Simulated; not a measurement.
Problem. CdSiP2 (chalcopyrite, I-42d) is relaxed with PBEsol (plane waves, PAW). What lattice parameters of the conventional cell result?

Solution. a = 5.644 Å, c = 10.500 Å.

Problem. Give the free coordinates with the occupied sites.

Solution. In one choice of origin and axes:

```
atom  site  symmetry       x       y       z
----  ----  --------  ------  ------  ------
Cd      4a      -4..  0.0000  0.0000  0.0000
Si      4b      -4..  0.0000  0.0000  0.5000
P       8d       .2.  0.2500  0.2073  0.3750
```

Problem. Is it a metal or does it have a gap at this level?

Solution. A gap of 1.24 eV, direct.

The cell was relaxed with PBEsol under the symmetry of its start. Scalar-relativistic: spin–orbit coupling is off unless named, which matters more the heavier the elements.

Potentials: the later of the program's two PAW sets.
